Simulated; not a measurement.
LaAlO$_{3}$:
```cif
data_AlLaO3
_chemical_formula_sum 'La1 Al1 O3'
_space_group_name_H-M_alt 'Pm-3m'
_space_group_IT_number 221
_space_group_name_Hall '-P 4 2 3'
_cell_length_a 3.77152
_cell_length_b 3.77152
_cell_length_c 3.77152
_cell_angle_alpha 90.000
_cell_angle_beta 90.000
_cell_angle_gamma 90.000
loop_
_atom_site_label
_atom_site_type_symbol
_atom_site_symmetry_multiplicity
_atom_site_Wyckoff_symbol
_atom_site_fract_x
_atom_site_fract_y
_atom_site_fract_z
_atom_site_occupancy
La1 La 1 b 0.50000 0.50000 0.50000 1
Al1 Al 1 a 0.00000 0.00000 0.00000 1
O1 O 3 d 0.00000 0.00000 0.50000 1
```

Relaxed with PBEsol.

Q: Give the optical modes at the zone centre with their infrared activity from DFPT, PBEsol in a plane-wave PAW code.

A: Transverse frequencies, without the LO–TO term; a row sums one degenerate level.

```
ω (cm⁻¹)  degeneracy  IR ((D/Å)²/amu)     activity  symmetry
--------  ----------  ---------------  -----------  --------
150                3            43.80           IR       T1u
275                3             0.00  IR-inactive       T2u
415                3            50.63           IR       T1u
674                3            16.03           IR       T1u
```

Q: How high does the top mode go among those that the LO–TO term moves?

A: 747 cm⁻¹ for q along x.

This is a known high-temperature phase of the composition, computed here at zero pressure and temperature. The cell was relaxed with PBEsol under the symmetry of its start. At this level the phase is dynamically unstable (imaginary phonons). Spin–orbit coupling is left out wherever it is not named.

Potentials: the earlier of the program's two PAW sets. The files were generated under PBE; for other functionals the program regenerates the frozen cores, and for LDA and PBEsol the local potential too.
